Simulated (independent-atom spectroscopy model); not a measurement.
Calculated thin-foil intensities (RBEB ionisation, xraylib yields and rates) for an ideal detector. Only a fixed set of main lines is modelled (Kα, Kβ; from Sc Lℓ, Lη, Lα, Lβ1-4,6,15, Lγ1-3; from Gd Mα and Mβ, which are rough), and Siegbahn partners within 80 eV are merged at their weighted mean. Lines under 0.5 % are left out. Conditions: 300 keV beam, spectrum up to 20 keV.

Task: Every element of the compound shows at least one peak. Which elements are present, and in what ratio?

```tsv
energy (keV)	relative intensity
1.482	0.74
1.694	18.1
1.752	7.8
1.823	1.1
1.902	0.72
2.166	18.9
2.257	6.8
2.329	1.5
2.622	100.0
2.816	8.1
13.375	12.2
14.958	1.9
16.521	3.4
16.615	6.4
18.617	1.6
```

In this model the signal per atom, relative to the largest, is 0.960 for the peak at 1.694, 1.00 for the peak at 2.166, 0.883 for the peak at 2.622.

Result: RbNbCl₆. Assignments: 1.482 Rb Lℓ, 1.694 Rb Lα1,2, 1.752 Rb Lβ1, 1.823 Rb Lβ3,4, 1.902 Nb Lℓ, 2.166 Nb Lα1,2, 2.257 Nb Lβ1, 2.329 Nb Lβ3,4, 2.622 Cl Kα1,2, 2.816 Cl Kβ1,3, 13.375 Rb Kα1,2, 14.958 Rb Kβ1,3, 16.521 Nb Kα2, 16.615 Nb Kα1, 18.617 Nb Kβ1,3. Intensity over signal per atom gives Rb 18.1/0.960 ≈ 19, Nb 18.9/1.00 ≈ 19, Cl 100.0/0.883 ≈ 110, in the ratio 1 : 1 : 6.
